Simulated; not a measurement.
# Data sheet: Al$_{2}$HgSe$_{4}$ (DFT)

Al₂HgSe₄:
```yaml
crystal:
  lattice:
    - [-2.90468, 2.90468, 5.41126]
    - [2.90468, -2.90468, 5.41126]
    - [2.90468, 2.90468, -5.41126]
  atoms:
    - { symbol: Al, position: [0.25000, 0.75000, 0.50000] }
    - { symbol: Al, position: [0.50000, 0.50000, 0.00000] }
    - { symbol: Hg, position: [0.00000, 0.00000, 0.00000] }
    - { symbol: Se, position: [0.13158, 0.59014, 0.99708] }
    - { symbol: Se, position: [0.40986, 0.40694, 0.54144] }
    - { symbol: Se, position: [0.59306, 0.13449, 0.00292] }
    - { symbol: Se, position: [0.86551, 0.86842, 0.45856] }
```

Space group I-4 (No. 82); conventional cell a = b = 5.809 Å, c = 10.823 Å, α = β = γ = 90.00°.

Method: the unnamed program at the r²SCAN level (PAW). Structure relaxed to zero pressure with the same functional. Other levels are named where they apply.

### Cell and energy

```json
{
  "volume_per_atom": "26.09 Å³",
  "density": "5.19 g/cm³",
  "Formation energy from the elements (no fitted shifts)": "-0.83 eV/atom"
}
```

### Electronic structure

```json
{
  "band_gap": "1.94 eV (direct)",
  "valence_band_maximum": "at Γ",
  "conduction_band_minimum": "at Γ",
  "electron_effective_mass": "0.16, 0.16, 0.30 mₑ (principal values)",
  "Electron effective mass with spin–orbit coupling": "0.16, 0.16, 0.30 mₑ (principal values)",
  "Hole effective mass, band 1 of 2 at the edge": "1.2 along x, 0.80 along z (mₑ)",
  "Hole effective mass, band 2 of 2 at the edge": "0.19 along x, 0.80 along z (mₑ)",
  "HSE06 gap on the r²SCAN cell": "2.41 eV",
  "Gap with spin–orbit coupling": "1.82 eV"
}
```

### Mechanics

```json
{
  "Bulk modulus (Birch–Murnaghan fit)": "38.7 GPa",
  "Pressure derivative B′": "4.4"
}
```

### Charges

```json
{
  "bader_charges": "Al +2.22, Hg +0.45, Se -1.22 e"
}
```

The workflow started from a Materials Project entry (that database holds measured and hypothetical structures alike); the Crystallography Open Database files this formula in space group No. 82, but the cells were not matched. Whether it is the stable phase at ambient conditions was not checked. Symmetry was held in the r²SCAN relaxation; whether a distortion lowers the energy is not shown. The references are the lowest solids computed at this level, not always the standard phases. Spin–orbit coupling is left out wherever it is not named.

Potentials: the later of the program's two PAW sets.
